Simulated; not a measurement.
Each is relaxed and computed with LDA in a plane-wave PAW code. Which is the only metal?
(A) BP, zinc blende
(B) InP, zinc blende
(C) TaP, I4_1md (Ta on 4a, P on 4a)
(D) AlP, zinc blende

C, TaP, I4_1md (Ta on 4a, P on 4a). TaP: metal; InP: gap 0.58 eV (direct); BP: gap 1.14 eV (indirect); AlP: gap 1.42 eV (indirect). Standing as an ambient phase not checked: TaP, I4_1md (Ta on 4a, P on 4a). All cells were relaxed under the symmetry of their starts (and spin orders); stability against distortions was not tested throughout. Rows with no word on spin ran without spin polarisation. Spin–orbit coupling is left out wherever it is not named.

Potentials: the earlier of the program's two PAW sets. The files were generated under PBE; for other functionals the program regenerates the frozen cores, and for LDA and PBEsol the local potential too.
